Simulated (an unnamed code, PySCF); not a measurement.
A molecule has these computed properties:

```
Property                                                                                                                                                            Result
----------------------------------------------------------------------------------------------------------------------------------------------------------  --------------
mean static polarisability (B3LYP/def2-TZVPD, PySCF; gas phase, geometry B3LYP-D3(BJ)/def2-SVP)                                                                  125 bohr³
dipole moment (PBE0/def2-TZVPD, PySCF; gas phase, geometry B3LYP-D3(BJ)/def2-SVP)                                                                                   1.78 D
mean static polarisability (PBE0/def2-TZVPD, PySCF; gas phase, geometry B3LYP-D3(BJ)/def2-SVP)                                                                   123 bohr³
dipole moment (B3LYP/def2-TZVPD, PySCF; gas phase, geometry B3LYP-D3(BJ)/def2-SVP)                                                                                  1.78 D
atomisation energy (CCSD(T)/CBS(def2-TZVPP,def2-QZVPP) + [CCSDT(Q) - CCSD(T)]/def2-SVP, the unnamed code; electronic, to ground-state atoms. No spin-orbit coupling)  108.9 kcal/mol
dipole moment (PBE/def2-TZVPD, PySCF; gas phase, geometry B3LYP-D3(BJ)/def2-SVP)                                                                                    1.57 D
mean static polarisability (PBE/def2-TZVPD, PySCF; gas phase, geometry B3LYP-D3(BJ)/def2-SVP)                                                                    128 bohr³
```

### Question
To which candidate do these values belong?
(A) HIPb (SMILES [I][PbH])
(B) I2Sb (SMILES [I][Sb][I], multiplicity 2)
(C) IIn (SMILES [In][I])
(D) F2Sb (SMILES [F][Sb][F], multiplicity 2)

### Answer
B, I2Sb (SMILES [I][Sb][I], multiplicity 2). The others differ: IIn (SMILES [In][I]) has dipole moment 3.35 D (PBE/def2-TZVPD, PySCF; gas phase, geometry PBE0-D3(BJ)/def2-TZVP) and mean static polarisability 86.9 bohr³ (PBE/def2-TZVPD, PySCF; gas phase, geometry PBE0-D3(BJ)/def2-TZVP); HIPb (SMILES [I][PbH]) has dipole moment 3.24 D (PBE/def2-TZVPD, PySCF; gas phase, geometry B3LYP-D3(BJ)/def2-TZVP) and mean static polarisability 91.2 bohr³ (PBE/def2-TZVPD, PySCF; gas phase, geometry B3LYP-D3(BJ)/def2-TZVP); F2Sb (SMILES [F][Sb][F], multiplicity 2) has mean static polarisability 41.8 bohr³ (PBE/def2-TZVPD, PySCF; gas phase, geometry B3LYP-D3(BJ)/def2-TZVP) and dipole moment 3.05 D (PBE/def2-TZVPD, PySCF; gas phase, geometry B3LYP-D3(BJ)/def2-TZVP).

The unnamed code is an electronic-structure program.
